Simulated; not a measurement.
NbP (NbAs type, space group I4_1md)

```xyz
4
Lattice="-1.6700 1.6700 5.7240 1.6700 -1.6700 5.7240 1.6700 1.6700 -5.7240" Properties=species:S:1:pos:R:3 pbc="T T T"
Nb     0.0000     0.0000    11.4416
Nb     0.0000     1.6700     2.8555
P      0.0000     0.0000     4.7688
P      1.6700     0.0000     1.9068
```

In each cell atom 2 (Nb, nearest neighbour P at 2.540 Å; its periodic images, 3.3 Å or more away, move with it) moves by s·(0.000, 0.000, 1.000) (along Cartesian z), the rest being held.

These are r2SCAN (plane waves to 500 eV, PAW, scalar-relativistic) values and carry that method's errors. k mesh 16×16×16 (Γ-centred), Fermi-Dirac smearing 0.05 eV. Energies are smeared free energies. Left out: 1 of 11 points, with atoms too close for the PAW data. With partly filled bands, energies and forces of such displacements shift with the k mesh and the smearing. At this level NbP is a semimetal whose bands overlap by about 0.2 eV. NbP is run without spin polarisation. NbP was placed on the NbAs prototype, the structure in which it is known to crystallise. NbP was relaxed with its symmetry unable to fall. ΔE is measured from the undisplaced structure. The last digit holds for this mesh only.

| s (Å) | ΔE (meV/cell) |
|---|---|
| -0.760 | 3010.1 |
| -0.608 | 2181.1 |
| -0.456 | 1379.3 |
| -0.304 | 677.2 |
| -0.152 | 184.2 |
| 0.000 | 0.0 |
| 0.152 | withheld |
| 0.304 | 840.6 |
| 0.456 | 1943.7 |
| 0.608 | 3566.5 |

Fit a polynomial form (powers 2, 3, 4) to the given rows and predict ΔE at s = 0.152.

Least squares on the 9 given rows: ΔE = (8252)·s² + (3052)·s³ + (-1259)·s⁴, in meV/cell with s in Å; root-mean-square residual 6.71 meV/cell. At 0.152 the fit gives 200.7 meV/cell; the calculation gives 204.4 meV/cell, so the interpolation is off by -3.7 (-1.8 %). The quadratic term alone would give 190.7 meV/cell.

(A displaced cell: forces are minus the slopes of the energy, force constants its curvatures, and phonons follow from these.)
